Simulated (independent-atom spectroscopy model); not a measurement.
# Electron backscattering and penetration of KMo₂P₄O₁₄

Material: KMo₂P₄O₁₄, density 3.255 g/cm³ (from a DFT-relaxed cell). Monte Carlo simulation with 6000 electron tracks, free-atom Dirac elastic cross sections and the Joy-Luo stopping power; no straggling, secondaries or channelling.

Input settings:

```yaml
task: "sem"
elements: ["K", "Mo", "P", "O"]
counts: [1, 2, 4, 14]
density: 3.255   # g/cm^3
beam_energy: [2, 5, 15]   # keV
tilt: 0   # deg
```

Beam tilt 0° from the normal.

```
beam (keV)  backscatter coefficient  mean exit energy / beam energy  depth holding 99 % of tracks (nm)  median deposition depth (nm)  radius holding 90 % of exits (nm)
         2                     0.21                            0.66                                 65                            22                                 32
         5                     0.20                            0.66                                270                            94                                150
        15                     0.21                            0.64                               1700                           580                               1000
```

Run: 0.61 s of CPU time on 1 thread of Intel(R) Xeon(R) Processor @ 2.60GHz (shared host), peak memory 0.87 GiB.
